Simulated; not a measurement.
# Convergence notes, G0W0 on Si3Sn (ordering on diamond)

Si3Sn as one 4-atom ordering (P-4m2) on the diamond lattice, relaxed with r2SCAN; one-shot G0W0 without spin-orbit coupling. All values are calculated for a non-magnetic cell, which may be hypothetical.

```
Si Sn
1.0
     4.03764    0.00000    0.00000
     0.00000    4.03764    0.00000
     0.00000    0.00000    5.74862
Si Sn
3 1
Direct
  0.50000 0.00000 0.77460
  0.50000 0.50000 0.00000
  0.00000 0.50000 0.22540
  0.00000 0.00000 0.50000
```

Gaps are read over the mesh points alone. G0W0 here is at a finite number of bands, screening cutoff and k mesh, not at the basis limit.
```csv
start,potentials,frequency model,mesh,empty bands,screening cutoff (eV),Kohn-Sham gap (eV),G0W0 gap (eV),rough cost
PBE,PAW,contour deformation,4×4×2,152,80,0.23,0.53,60 core-seconds
PBE,PAW,contour deformation,4×4×2,647,210,0.23,0.64,19 core-minutes
HSE06,PAW,contour deformation,4×4×2,352,140,0.76,0.85,10 core-minutes
LDA,PAW,contour deformation,4×4×2,352,140,0.12,0.53,6 core-minutes
r2SCAN,PAW,contour deformation,4×4×2,352,140,0.40,0.72,6 core-minutes
PBE,PAW,Godby-Needs pole,4×4×2,352,140,0.23,0.62,4 core-minutes
PBE,PAW,contour deformation,6×6×4,152,80,0.23,0.56,7 core-minutes
```

Over the mesh points the PBE gap of 0.23 eV becomes a quasiparticle gap of 0.64 eV (Γ to M), a change of +0.41 eV. Renormalisation factors Z lie between 0.72 and 0.77.

Raising bands and cutoff together moves the gap by +0.11 eV (80 to 210 eV); the last step is still large, so the basis limit isn't reached. A 6×6×4 mesh in place of 4×4×2 changes the opening over PBE by +0.03 eV (the gap on the mesh by +0.03 eV). On these meshes the dielectric constant comes out too large, which adds an error that these runs don't bound. r2SCAN runs take a wave cutoff of 500 eV.

The program warns that the k mesh is coarse for exact exchange in some of these runs, so their gaps aren't converged.

Hardware used for the timed runs behind this: 2 threads of Intel Xeon at 2.7 GHz. The hosts were shared, and the program was a development build.
